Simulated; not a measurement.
**Computed energy against volume: hypothetical YSi (rock salt)**

hypothetical YSi (rock salt), conventional cell a = b = c = 5.8342 Å, α = β = γ = 90.00°. The calculation uses the primitive cell of 2 atoms, to which meshes and values per cell refer.

E(V) scan at fixed shape, V₀ the volume above. Symmetry pins the atoms to their sites.

Method: r2SCAN (plane waves to 500 eV, PAW, scalar-relativistic). k mesh 15×15×15 (Γ-centred), Fermi-Dirac smearing 0.05 eV. E stands for the smeared free energy. Compression counts positive. YSi is run without spin polarisation. YSi was placed on the rocksalt prototype; in this space group it isn't among the measured cells at hand, so it is a hypothetical phase, unless it forms under other conditions. YSi was relaxed with its symmetry unable to fall. The zero of ΔE is the relaxed starting cell.

| V (Å³/cell) | ΔE (eV/atom) | P (GPa) |
|---|---|---|
| 46.67 | 0.021 | 4.7 |
| 47.41 | 0.012 | 3.4 |
| 48.16 | 0.005 | 2.2 |
| 48.90 | 0.001 | 1.1 |
| 49.64 | 0.000 | 0.0 |
| 50.39 | 0.001 | -1.0 |
| 51.13 | 0.004 | -1.9 |
| 51.88 | 0.010 | -2.7 |
| 52.62 | 0.017 | -3.6 |

Derived quantities:

The pressure at the smallest volume comes out as 4.7 GPa and the energy cost of the largest compression is 21 meV/atom. The energy cost of the largest expansion is 17 meV/atom, the bulk modulus B₀ (third-order Birch-Murnaghan fit) is 68.1 GPa and the pressure derivative B₀′ (fit) comes out as 3.6. The equilibrium volume of the fit comes out as 24.83 Å³/atom. The pressure for 5 % compression (fit) comes out as 3.8 GPa.

The 9 points together took very roughly 110 core-seconds.

(Under strain, the slope of the energy per volume gives the stress and its curvature an elastic modulus.)
